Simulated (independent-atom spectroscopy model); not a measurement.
## X-ray reflectivity of WO₃ / W / V / Ag / SrTiO₃

Calculated: specular X-ray reflectivity by Parratt recursion with Névot-Croce roughness and Henke factors; no beam divergence or background; θ is the grazing angle of incidence, not 2θ. Photon energy 17479.3 eV; layers from the top.

| layer | density (g/cm³) | thickness (nm) | roughness of its top (nm) |
| --- | --- | --- | --- |
| WO₃ | 6.18 | 1.79 | 0.6 |
| W | 18.67 | 4.79 | 0.56 |
| V | 5.34 | 3.68 | 0.33 |
| Ag | 10.16 | 2.81 | 0.64 |
| SrTiO₃ | 5.12 | substrate | 0.31 |

```csv
θ (°),log₁₀ R
0.08,-0.03
0.11,-0.04
0.14,-0.06
0.17,-0.10
0.2,-0.21
0.23,-0.41
0.26,-0.53
0.29,-0.62
0.32,-0.80
0.35,-1.12
0.38,-1.62
0.41,-2.43
0.44,-3.72
0.47,-3.46
0.5,-3.60
0.53,-4.03
0.56,-3.49
0.59,-3.11
0.62,-2.93
0.65,-2.89
0.68,-2.95
0.71,-3.10
0.74,-3.32
0.77,-3.57
0.8,-3.73
0.83,-3.81
0.86,-3.94
0.89,-4.15
0.92,-4.24
0.95,-4.12
0.98,-4.00
1.01,-4.01
1.04,-4.15
1.07,-4.41
1.1,-4.64
1.13,-4.64
1.16,-4.57
1.19,-4.57
1.22,-4.67
1.25,-4.81
1.28,-4.94
1.31,-5.05
1.34,-5.19
1.37,-5.41
1.4,-5.68
1.43,-5.76
1.46,-5.59
1.49,-5.43
1.52,-5.37
1.55,-5.39
```

The reflectivity stays below one half from 0.23° on. Away from its ends the grid shows 5 minima deeper than 0.02 in log₁₀ R, and log₁₀ R is -5.4 at 1.55°.
